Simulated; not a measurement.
Simulated powder pattern, Cu Kα1, λ = 1.54056 Å (kinematic, ideal powder, no thermal factors, no anomalous dispersion; the 30 strongest lines at most, above 1 %, up to 2θ = 90°):

| 2θ (°) | d (Å) | I/Imax (%) |
|---|---|---|
| 15.65 | 5.657 | 6.4 |
| 25.27 | 3.522 | 10 |
| 31.60 | 2.829 | 1.2 |
| 34.39 | 2.606 | 1.1 |
| 37.52 | 2.395 | 100 |
| 39.95 | 2.255 | 87 |
| 40.03 | 2.250 | 43 |
| 41.32 | 2.183 | 42 |
| 43.23 | 2.091 | 1.3 |
| 46.18 | 1.964 | 4.1 |
| 48.22 | 1.886 | 1.7 |
| 52.93 | 1.728 | 17 |
| 58.89 | 1.567 | 30 |
| 64.17 | 1.450 | 1.0 |
| 64.41 | 1.445 | 1.5 |
| 66.00 | 1.414 | 9.0 |
| 67.65 | 1.384 | 1.5 |
| 68.38 | 1.371 | 16 |
| 69.63 | 1.349 | 1.0 |
| 70.25 | 1.339 | 8.1 |
| 71.07 | 1.325 | 15 |
| 71.24 | 1.323 | 17 |
| 72.67 | 1.300 | 15 |
| 75.98 | 1.251 | 1.3 |
| 80.07 | 1.197 | 10 |
| 81.61 | 1.179 | 1.8 |
| 82.47 | 1.169 | 21 |
| 84.06 | 1.151 | 10 |
| 86.41 | 1.125 | 4.8 |
| 88.57 | 1.103 | 7.0 |

The pattern belongs to a structure relaxed with DFT-PBEsol with PAW potentials.

Pick the material that matches.
A) ScAg3, Cu3Au type
B) TePd, Cmcm (Te on 4c, Pd on 4c)
C) TaAg, Cmcm (Ta on 4c, Ag on 4c)
D) TaRe3, I4/mmm (Re on 2b, Re on 4d, Ta on 2a)

C, TaAg, Cmcm (Ta on 4c, Ag on 4c)

Give the lattice parameters.

a = 2.677 Å, b = 11.314 Å, c = 4.501 Å.

The start of the workflow was typed in or built on a structure type; neither database checked (COD, Materials Project) lists it. Whether it is the stable phase at ambient conditions was not checked. The PBEsol relaxation kept the symmetry of its start; its stability against distortions is not shown here. The run is not spin-polarised. Its formation energy is positive at this level, so the cell may be metastable or incomplete. Axis ratios of metals converge slowly with the k-mesh, so a and c are less sure than the volume. Scalar-relativistic: spin–orbit coupling is off unless named, which matters more the heavier the elements.

Potentials: the earlier of the program's two PAW sets. The files were generated under PBE; for other functionals the program regenerates the frozen cores, and for LDA and PBEsol the local potential too.
